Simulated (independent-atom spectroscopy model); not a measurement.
TiMn₂O₄: X-ray fluorescence

Material: TiMn₂O₄, density 4.507 g/cm³ (from a cell in the Crystallography Open Database). Simulated primary fluorescence of a thick homogeneous sample (Sherman equation, xraylib cascade cross sections); no secondary enhancement or detector response. Only a fixed set of main lines is modelled (Kα, Kβ; from Sc Lℓ, Lη, Lα, Lβ1-4,6,15, Lγ1-3; from Gd Mα and Mβ, which are rough), and Siegbahn partners within 80 eV are merged at their weighted mean. Lines under 1 keV or 0.3 % are left out.

Input settings:

```yaml
task: "xrf"
elements: ["Ti", "Mn", "O"]
counts: [1, 2, 4]
density: 4.507   # g/cm^3
photon_energy: 17.479   # keV
incidence_angle: 45   # deg
take_off_angle: 45   # deg
```

Conditions: 17.479 keV photons, incidence 45°, take-off 45° from the surface.

| energy (keV) | assignment | relative intensity | depth (μm) |
| --- | --- | --- | --- |
| 4.509 | Ti Kα1,2 | 25.3 | 11 |
| 4.932 | Ti Kβ1,3 | 4.0 | 13 |
| 5.895 | Mn Kα1,2 | 100.0 | 9.4 |
| 6.490 | Mn Kβ1,3 | 17.0 | 12 |

The depth is the 1/e sampling depth of each line in this geometry.

Problem. How do the shares of the listed intensity compare with the atomic fractions?

Solution. Mn: 79.9 % of the intensity, 28.6 % of the atoms; Ti: 20.1 % of the intensity, 14.3 % of the atoms. Excitation, fluorescence yield and absorption in the matrix differ from line to line. No peak is listed for O (not excited, outside the range or under the cut).
